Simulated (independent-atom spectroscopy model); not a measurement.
Simulated characterisation of Ba₃Pb₅

Density 8.37 g/cm³ (from a cell in the Crystallography Open Database); formula mass 1450 g/mol; mass fractions Ba 28.5 %, Pb 71.5 %.

**X-ray optical constants.** Computed refractive index n = 1 − δ + iβ (Henke tables, independent atoms, no near-edge structure). The attenuation length counts photoabsorption alone, and no critical angle is given where β exceeds 0.3 δ.

| hν (eV) | δ | β | attenuation length (μm) | critical angle (°) |
| --- | --- | --- | --- | --- |
| 99.6 | 1.173e-02 | 2.672e-02 | 0.0371 | – |
| 228 | 6.174e-03 | 2.200e-03 | 0.197 | – |
| 375 | 2.669e-03 | 2.628e-03 | 0.100 | – |
| 524.9 | 1.921e-03 | 1.542e-03 | 0.122 | – |
| 1486.7 | 4.567e-04 | 1.750e-04 | 0.379 | – |
| 6930.3 | 2.759e-05 | 4.517e-06 | 3.15 | 0.426 |
| 9251.7 | 1.559e-05 | 1.614e-06 | 6.61 | 0.320 |
| 10000 | 1.331e-05 | 1.219e-06 | 8.09 | 0.296 |
| 17479.3 | 4.411e-06 | 4.540e-07 | 12.4 | 0.170 |

The total electron density is 2.01 per Å³.

**Electron-excited X-ray lines.** Line intensities are computed for a thin foil, without absorption or detector efficiency. Only a fixed set of main lines is modelled (Kα, Kβ; from Sc Lℓ, Lη, Lα, Lβ1-4,6,15, Lγ1-3; from Gd Mα and Mβ, which are rough), and Siegbahn partners within 80 eV are merged at their weighted mean. Lines under 0.5 % are left out.

Conditions: 200 keV beam, spectrum up to 20 keV.

Peaks as energy (keV) (assignment, relative intensity): 2.347 (Pb Mα1,2, 100.0), 2.444 (Pb Mβ, 51.7), 3.954 (Ba Lℓ, 1.3), 4.465 (Ba Lα1,2, 34.0), 4.827 (Ba Lβ1, 15.1), 4.897 (Ba Lβ3,4, 6.0), 5.157 (Ba Lβ2,15, 5.4), 5.531 (Ba Lγ1, 2.4), 5.804 (Ba Lγ2,3, 1.4), 9.184 (Pb Lℓ, 3.2), 10.450 (Pb Lα2, 6.3), 10.551 (Pb Lα1, 55.1), 11.349 (Pb Lη, 0.58), 12.142 (Pb Lβ6, 0.80), 12.307 (Pb Lβ4, 2.7), 12.614 (Pb Lβ1, 21.2), 12.620 (Pb Lβ2,15, 11.8), 12.794 (Pb Lβ3, 3.0), 14.765 (Pb Lγ1, 4.3), 15.097 (Pb Lγ2, 0.71), 15.216 (Pb Lγ3, 0.84).

**Electron mean free paths.** Computed with TPP-2M (inelastic) and free-atom Dirac partial waves (elastic, transport); the effective attenuation length for overlayers is L = λ(1 − 0.738 ω) with albedo ω = λ/(λ + λ_tr). The TPP-2M gap parameter is set to 0, which shortens the paths if the solid is an insulator. Both formulas are extrapolated above 2 keV.

TPP-2M valence count per formula unit: 26; free-electron plasmon energy 11.2 eV.

```tsv
energy (eV)	inelastic λ (nm)	elastic (nm)	transport (nm)	albedo	attenuation length (nm)
100	0.676	0.333	1.43	0.322	0.516
1000	2.76	1.05	5.28	0.343	2.06
1200	3.17	1.15	6.29	0.335	2.38
1400	3.57	1.24	7.30	0.328	2.70
1880	4.49	1.45	9.99	0.310	3.46
2000	4.71	1.50	10.7	0.306	3.65
8320	15.1	3.31	68.3	0.181	13.1
10000	17.7	3.69	88.3	0.167	15.5
```

**Photoelectron survey.** Simulated survey. Each area is atoms × Dirac-Hartree-Slater cross section × dipole angular factor (unpolarised light) × TPP-2M mean free path, with flat transmission and tabulated elemental binding energies, so there are no chemical shifts. The TPP-2M gap parameter is set to 0, which shortens the paths if the solid is an insulator. Listed are full shells bound by more than 14 eV, with kinetic energy above 150 eV and area above 1 % of the strongest (a doublet is listed only if both partners pass the cuts on binding and kinetic energy, and then whole if its stronger partner passes 1 %); Auger lines and the 2s levels of N, O and F are left out, and shallow levels are bands in real solids.

Conditions: photon energy 1486.7 eV, 54.7° between source and analyser.

| binding energy (eV) | assignment | relative intensity |
| --- | --- | --- |
| 14.8 | Ba 5p3/2 | 2.0 |
| 17.0 | Ba 5p1/2 | 1.0 |
| 18.1 | Pb 5d5/2 | 13.3 |
| 20.7 | Pb 5d3/2 | 9.4 |
| 30.3 | Ba 5s | 1.1 |
| 83.3 | Pb 5p3/2 | 10.9 |
| 89.9 | Ba 4d5/2 | 16.8 |
| 92.6 | Ba 4d3/2 | 11.7 |
| 106.4 | Pb 5p1/2 | 4.2 |
| 136.9 | Pb 4f7/2 | 100.0 |
| 141.7 | Pb 4f5/2 | 78.4 |
| 147.0 | Pb 5s | 4.3 |
| 178.6 | Ba 4p3/2 | 12.6 |
| 192.0 | Ba 4p1/2 | 6.1 |
| 253.5 | Ba 4s | 5.0 |
| 412.2 | Pb 4d5/2 | 87.1 |
| 434.3 | Pb 4d3/2 | 58.3 |
| 643.5 | Pb 4p3/2 | 35.8 |
| 761.9 | Pb 4p1/2 | 10.6 |
| 780.5 | Ba 3d5/2 | 74.3 |
| 795.7 | Ba 3d3/2 | 50.6 |
| 891.8 | Pb 4s | 8.7 |
| 1063.0 | Ba 3p3/2 | 24.5 |
| 1137.0 | Ba 3p1/2 | 9.9 |
| 1293.0 | Ba 3s | 5.0 |
